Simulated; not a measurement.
## CdHgC4Se4N4: field gradients at two levels of theory

Cell: a refined structure from the COD, ions relaxed with PBE at fixed cell.

Space group I-4 (No. 82); a = 11.6495, c = 4.5128 Å.

```
site  Wyckoff  site symmetry       x       y       z
  Cd       2a           -4..  0.0000  0.0000  0.0000
  Hg       2d           -4..  0.0000  0.5000  0.7500
   C       8g              1  0.0849  0.7713  0.6130
  Se       8g              1  0.1308  0.6438  0.4192
   N       8g              1  0.0554  0.8551  0.7345
```

One atom of each set is listed; the run and its k-mesh use a cell of 14 atoms with edges of 8.54, 8.54, 8.54 Å.

First run. Method: Kohn–Sham DFT, PBE, plane waves and PAW, scalar-relativistic, 420 eV cutoff, Γ-centred 7×7×7 k-points, Fermi–Dirac smearing 0.02 eV.

```csv
site,V_zz (10²¹ V/m²),η
Cd,1.98,0.00
Hg,4.49,0.00
C,-3.07,0.04
Se,51.8,0.65
N,-2.94,0.56
```

Second run. The same atoms and settings, except that the functional is r2SCAN and the cutoff is 500 eV.

**Question.** What does the second run give?

**Answer.** 

| site | V_zz | η | change of V_zz |
| --- | --- | --- | --- |
| Cd | 2.13 | 0.00 | +0.15 |
| Hg | 5.02 | 0.00 | +0.53 |
| C | -3.41 | 0.03 | -0.34 |
| Se | 53.7 | 0.61 | +1.95 |
| N | -3.17 | 0.53 | -0.23 |

The largest change of V_zz is on Se, from 51.8 to 53.7. In per cent, |V_zz| changes by +8 on Cd, +12 on Hg, +11 on C, +4 on Se, +8 on N (all sites that start above 0.5).

Spin–orbit coupling is left out, which by the program's warning shifts gradients at and beside heavy atoms such as Hg by some per cent, and by up to a factor of two. The database entry as given showed forces above 3 eV/Å or a pressure above 30 GPa, though relaxing it moves no atom far.
For the second run: The largest force is 0.9 eV/Å, so the atoms aren't at the calculated equilibrium and relaxing them would move these values.

Timing: of two timed runs behind this (inputs of 14 atoms), the shorter took 6.1 min of wall time and the longer 11 min, on one thread of Arm Neoverse V2. Launch command: `dft run input.yaml --threads 1 --pin off --max-ram 3072MiB --backend cpu --events-out ev --progress --plain --runs-dir out`. The hosts were shared, and the program was a development build.
